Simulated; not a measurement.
Starting cell, BaSi$_{2}$ (space group P-3m1):

```xyz
3
Lattice="4.0353 0.0000 0.0000 -2.0176 3.4947 0.0000 0.0000 0.0000 5.1990" Properties=species:S:1:pos:R:3 pbc="T T T"
Ba     0.0000     0.0000     0.0000
Si     2.0176     1.1649     2.9058
Si     0.0000     2.3298     2.2932
```

In this cell atom 2 (Si, nearest neighbour Si at 2.409 Å; its periodic images, 4.0 Å or more away, move with it) is moved by u·(1.000, 0.000, 0.000) + v·(0.000, 0.000, 1.000); the rest is frozen.

Computed with PBEsol (plane waves to 420 eV, PAW, scalar-relativistic). k mesh 11×11×7 (Γ-centred), Fermi-Dirac smearing 0.05 eV. The energy includes the smearing's −TS. With partly filled bands, energies and forces of such displacements shift with the k mesh and the smearing. BaSi2 was relaxed with its symmetry unable to fall. This structure of BaSi2 comes from the Materials Project and wasn't matched to a measured cell, so whether it has been observed is unchecked; the measured ambient cells at hand have space group No. 62. The last digit holds for this mesh only.

Changes of ΔE (meV/cell) from the point u = 0.000 Å, v = 0.000 Å when one coordinate moves alone (two changes are said to add if the coupling is within 5 % of the smaller one, nearly so within 20 %):

```tsv
point	change
u = 0.000 Å, v = -0.360 Å	131.5
u = 0.000 Å, v = -0.180 Å	37.8
u = -0.360 Å, v = 0.000 Å	647.0
u = -0.180 Å, v = 0.000 Å	158.0
u = 0.180 Å, v = 0.000 Å	158.0
u = 0.360 Å, v = 0.000 Å	647.0
u = 0.000 Å, v = 0.180 Å	57.1
u = 0.000 Å, v = 0.360 Å	261.0
```

**Question.** What is the change at u = -0.360 Å, v = 0.360 Å, where both move, and how far is it from the sum?

**Answer.** The sum of the single changes is 647.0 + (261.0) = 908.0; the calculation gives 796.0, so the coupling contributes -112.0 (over 20 % of the smaller single change, not additive).

**Question.** Do the two effects add at u = -0.360 Å, v = -0.180 Å? Give the computed change.

**Answer.** The sum of the single changes is 647.0 + (37.8) = 684.8; the calculation gives 767.1, so the coupling contributes 82.3 (over 20 % of the smaller single change, not additive).

**Question.** Do the two effects add at u = -0.180 Å, v = -0.360 Å? Give the computed change.

**Answer.** The sum of the single changes is 158.0 + (131.5) = 289.5; the calculation gives 321.4, so the coupling contributes 31.9 (over 20 % of the smaller single change, not additive).

(A displaced cell: forces are minus the slopes of the energy, force constants its curvatures, and phonons follow from these.)
